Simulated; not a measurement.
# Pressure against volume in BaSr₂S₃

It was reached by relaxing an invented guess, and it needn't be the stable form of this composition.

Level of theory: DFT PBE, scalar-relativistic, plane waves, PAW. Settings of the last relaxation (6-atom cell): 420 eV, 6×6×4 k points, Gaussian smearing of 0.02 eV, no spin polarisation.

```
CELL_PARAMETERS angstrom
4.36830 0.00000 0.00000
-2.18415 3.78306 0.00000
0.00000 0.00000 10.72174
ATOMIC_POSITIONS crystal
Ba 0.00000 0.00000 0.00000
Sr 0.66667 0.33333 0.66062
Sr 0.33333 0.66667 0.33938
S 0.66667 0.33333 0.17881
S 0.33333 0.66667 0.82119
S 0.00000 0.00000 0.50000
```

The cell was set to several volumes, with shape and atoms relaxed at each where symmetry leaves them free. Pressure is positive in compression, and energies count from the lowest row.

```tsv
row	V (Å³/atom)	P (GPa)	ΔE (meV/atom)	gap on mesh (eV)
1	25.987	7.72	76.1	2.06
2	26.873	5.30	40.3	2.15
3	27.759	?	?	?
4	28.645	1.48	4.0	2.28
5	29.530	-0.01	0.0	2.34
6	30.416	-1.28	3.7	2.39
7	31.302	-2.37	13.9	2.43
8	32.484	-3.57	35.9	2.48
```

**Question.** Find B = −V·ΔP/ΔV from rows 4 and 6 and from rows 1 and 2, and from the two its slope B′ and its value B0 at zero pressure.

**Answer.** Rows 4 and 6 give −(28.645 + 30.416)/2 × (-1.28 − (1.48))/(30.416 − 28.645) = 46.0 GPa at a mean pressure of 0.10 GPa. Rows 1 and 2 give −(25.987 + 26.873)/2 × (5.30 − (7.72))/(26.873 − 25.987) = 72.2 GPa at a mean pressure of 6.51 GPa. So B′ = (72.2 − 46.0)/(6.51 − (0.10)) = 4.09 and B0 = 46.0 − 4.09 × (0.10) = 45.6 GPa. A third-order Birch–Murnaghan fit to all the energies gives B0 = 45.9 GPa and B′ = 4.3.

**Question.** Estimate the pressure and energy of row 3.

**Answer.** From row 5, V0 = 29.530 × (1 + (-0.01)/45.6) = 29.524 Å³/atom. Murnaghan's form P = (B0/B′)·[(V0/V)^B′ − 1] gives (45.6/4.09) × [(29.524/27.759)^4.09 − 1] = 3.20 GPa; the computed pressure is 3.23 GPa, so the estimate is off by -0.03 GPa. The work of compression from row 4, with the mean of the two pressures, gives ΔE = 4.0 + (3.20 + 1.48)/2 × (28.645 − 27.759)/160.2 × 1000 = 16.9 meV/atom (1 eV/Å³ = 160.2 GPa); the computed value is 16.9 meV/atom.

**Question.** Fit the gap against pressure through the other rows and estimate it at the computed pressure of row 3.

**Answer.** Over the 7 rows the mean pressure is 1.0386 GPa and the mean gap is 2.304 eV. The sums of products of deviations are S_xx = 102.3 and S_xy = -3.775, so the slope is -3.775/102.3 = -0.0369 (r = -1.00, rms misfit 0.00 eV). At 3.23 GPa the line gives 2.304 + (-0.0369) × (3.23 − 1.0386) = 2.22 eV. The computed value is 2.22 eV, so the line is off by 0.00 eV, no more than the largest miss among the fitted rows (0.01 eV).

Kohn–Sham gaps at this level usually fall short of measured ones. All volumes keep the k mesh of the relaxed cell. A later test with randomly moved atoms came back to the same energy, though modes that don't fit the test's cell weren't probed.

Run times: 9 of the runs behind this (inputs of 6 atoms; 1 unconverged or failed) lasted 20 to 50 s of wall time each (median 35 s), on one thread of Arm Neoverse V1. Among them: PBE cell relaxation, 20 s; PBE fixed-volume relaxation (7 runs), 32 to 41 s each. Launch command: `dft run input.yaml --threads 1 --pin off --max-ram 2560MiB --backend cpu --events-out ev --progress --plain --runs-dir out`. This isn't a like-for-like benchmark. The hosts were shared with other jobs. The program was a development build.
